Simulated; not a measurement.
**Structure relaxation, Ti**

The start is a generated trial cell of Ti in the AFLOW prototype A_hR1_166_a (A_i). A full variable-cell relaxation at zero pressure is run with PBE (plane waves to 420 eV, PAW, scalar-relativistic). The first steps use a coarse 13×13×13 k-mesh.

Initial structure:
```
CELL_PARAMETERS angstrom
      1.99125     1.14965     1.28521
     -1.99125     1.14965     1.28521
      0.00000    -2.29930     1.28521
ATOMIC_POSITIONS crystal
  Ti 0.00000 0.00000 0.00000
```

Q: How much energy is released per atom?

A: 0.51 eV/atom.

Q: How does the volume change?

A: -2.3 %, from 17.65 to 17.25 Å³/atom.

Q: How do the shortest distances between atoms change?

A: The closest pairs of elements (up to four, under 3.6 Å), start → end: Ti–Ti 2.63 → 2.82 Å.

Q: What does it relax into? Give the structure.

A: 
Space group Im-3m (No. 229); a = b = c = 3.255 Å, α = β = γ = 90.00°

```csv
atom,site,symmetry,x,y,z
Ti,2a,m-3m,0.0000,0.0000,0.0000
```
(The calculation used a cell of 1 atom; values per cell refer to that cell.)

Final values are on a 20×20×20 k-mesh of the relaxed cell. No spin polarisation in the result.

The run could not lose the symmetry of its start.
